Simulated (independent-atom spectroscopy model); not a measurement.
Calculated: angle-resolved photoelectron peak ratio of a uniform film on a substrate, with effective attenuation lengths from TPP-2M inelastic mean free paths (nominal band gaps) corrected for elastic scattering by the single-scattering albedo, Dirac-Hartree-Slater cross sections, magic-angle geometry in the dipole approximation. Angles are from the surface normal. Film CeO₂ (7 g/cm³) on Si (2.33 g/cm³), photon energy 5414.7 eV, peaks Ce 3p3/2 (film) and Si 1s (substrate).

Attenuation lengths: 4.95 nm for the film peak in the film, 4.27 nm for the substrate peak in the film and 6.42 nm in the substrate.

Problem. The model is R = R∞·[1 − exp(−d/(L_f cos θ))]/exp(−d/(L_s cos θ)), with L_f and L_s the lengths of the film and substrate peaks in the film, and R∞ = 0.6107 the ratio of the two bulk signals. How thick is the film?

```tsv
emission angle (°)	film/substrate ratio
0	0.703
10	0.720
20	0.773
30	0.879
40	1.07
45	1.23
50	1.46
55	1.81
```

Solution. d = 3.5 nm. At normal emission 1 − exp(−d/L_f) = 0.507 and exp(−d/L_s) = 0.441, which gives R ≈ 0.703.
